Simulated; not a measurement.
Consider the following.

CuZrSe₂:
```
CELL_PARAMETERS angstrom
      3.71831     0.00000     0.00000
     -1.85915     3.22015     0.00000
      0.00000     0.00000     6.18617
ATOMIC_POSITIONS crystal
  Se 0.66667 0.33333 0.72978
  Zr 0.00000 0.00000 0.00000
  Se 0.33333 0.66667 0.27022
  Cu 0.00000 0.00000 0.50000
```

This is the PBE+D3(BJ)-relaxed structure.

All from plane-wave PAW PBE+D3(BJ), unless another level is named. Predict the electronic character.

metallic (no gap).

What about the density of states at the Fermi level?

0.41 states/eV per atom (mean over ±0.08 eV).

What about the formation energy from the elements (no fitted shifts)?

-0.87 eV/atom.

Predict the gap with spin–orbit coupling.

none (metallic).

Space group P-3m1. The cell is a constructed one: a structure type filled with these elements; neither database checked (COD, Materials Project) lists it. Its standing as an ambient phase is unchecked. The PBE+D3(BJ) relaxation kept the symmetry of its start; of distortions, only those at the zone centre were tested. The run is not spin-polarised. With an odd number of electrons in the cell and no spin polarisation, the count alone makes it a metal. The references are the lowest solids computed at this level, not always the standard phases. Spin–orbit coupling is left out wherever it is not named.

Potentials: the later of the program's two PAW sets.
